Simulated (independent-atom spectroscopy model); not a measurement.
Simulated ion backscattering from a thin film (Rutherford cross sections with L'Ecuyer screening, mean atomic weights, no energy loss or resonances); ideal resolution, and atoms about as light as the ion give no peak. Conditions: 0.2 MeV ¹H ions, scattering angle 120°.

**Question.** Which composition gives this spectrum?

```tsv
energy (keV)	relative intensity
190.0	69.2
196.0	100.0
```

In this model the signal per atom, relative to the largest, is 0.198 for the peak at 190.0, 1.00 for the peak at 196.0.

A. Sm₅Co₂
B. Sm₂Co₇
C. Sm₃Co
D. SmCo₂

**Answer.** B. Assignments: 190.0 Co, 196.0 Sm. Intensity over signal per atom gives Co 69.2/0.198 ≈ 350, Sm 100.0/1.00 ≈ 100, in the ratio 7 : 2.
